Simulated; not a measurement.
An input:

Input:
```yaml
crystal:
  lattice:
    - [0.0, 2.0238642671, 2.0238642671]
    - [2.0238642671, 0.0, 2.0238642671]
    - [2.0238642671, 2.0238642671, 0.0]
  atoms:
    - { symbol: Au, position: [0.0, 0.0, 0.0] }
kpoints:
  mp_grid: { grid: [17, 17, 17] }
basis: { xc_grid: 2 }
hamiltonian:
  xc: lda
  pseudopotentials: { kind: paw }
scf:
  occupations: { method: gaussian, width: 0.1 }
relax:
  f_tol: 0.002
  max_steps: 60
  cell: { stress_tol: 0.015 }
output: { eigenvalues: true }
```

### Question
How many symmetry operations and irreducible k-points will the run report?

### Answer
48 operations, 165 of 4913 k-points.

### Question
With a cutoff of 420 eV, how many plane waves at Γ?

### Answer
331.

It took about 10 core-seconds (a rough figure) on shared server cores.

Space group Fm-3m (fcc (Cu type)). Symmetry was held in the LDA relaxation. Spin–orbit coupling is left out wherever it is not named.

Potentials: the later of the program's two PAW sets.

The program is a plane-wave DFT code.
